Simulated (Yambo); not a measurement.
BSE-type run in Yambo on MgS (zinc blende, space group F-43m, No. 216), at zero momentum.

Quantum ESPRESSO step (PBE, PseudoDojo standard norm-conserving files, scalar-relativistic):
```
&CONTROL
  calculation = 'nscf'
  pseudo_dir = './pseudo'
  outdir = './out'
/
&SYSTEM
  ibrav = 0
  nat = 2
  ntyp = 2
  ecutwfc = 84.0
  ecutrho = 336.0
  occupations = 'fixed'
  force_symmorphic = .true.
  nbnd = 28
/
&ELECTRONS
  conv_thr = 2e-09
  diago_full_acc = .true.
  diago_thr_init = 1e-08
/
ATOMIC_SPECIES
Mg 24.3050 Mg.upf
S 32.0600 S.upf
CELL_PARAMETERS angstrom
  0.000000000000   2.833120000000   2.833120000000
  2.833120000000   0.000000000000   2.833120000000
  2.833120000000   2.833120000000   0.000000000000
ATOMIC_POSITIONS crystal
Mg   0.000000000000   0.000000000000   0.000000000000
S   0.250000000000   0.250000000000   0.250000000000
K_POINTS automatic
10 10 10 0 0 0
```

Yambo input:
```
rim_cut
optics
bse
bss
dipoles
RandQpts= 1000000
RandGvec= 1 Ry
FFTGvecs= 40 Ry
BSKmod= "HARTREE"
BSEmod= "resonant"
BSSmod= "hs"
BSENGexx= 15 Ry
% KfnQP_E
 1.745 | 1.0 | 1.0 |
%
% BSEQptR
 1 | 1 |
%
% BSEBands
 6 | 12 |
%
% BEnRange
 0.0 | 12.1 | eV
%
% BDmRange
 0.15 | 0.15 | eV
%
BEnSteps= 242
% BLongDir
 1.0 | 0.0 | 0.0 |
%
BSHayTrs= -0.02
BSSNEig= 24
WRbsWF
```

From the report:

The dimension is k points × valence × conduction bands = 1000 × 3 × 4 = 12000.
```
  [SLEPC] Approach                          : Krylov-Schur
  [SLEPC] Number of requested eigenvalues   :  24
  [SLEPC] Number of eigenvalues        [NEV]:  24
   [K] Dimension                                    :  12000
   [K] Bands                                        :   6  12
   [K] Exchange res                                 : yes
   [K] Correlation res                              : no
   [K] W interaction is bare                        : no
   [K] RL vectors exchange                          :   331
```

Geometry of the Materials Project entry, not relaxed at this level.

This is not the ordinary phase of the substance; no match was found in the copy of COD used, and its stability was not checked.
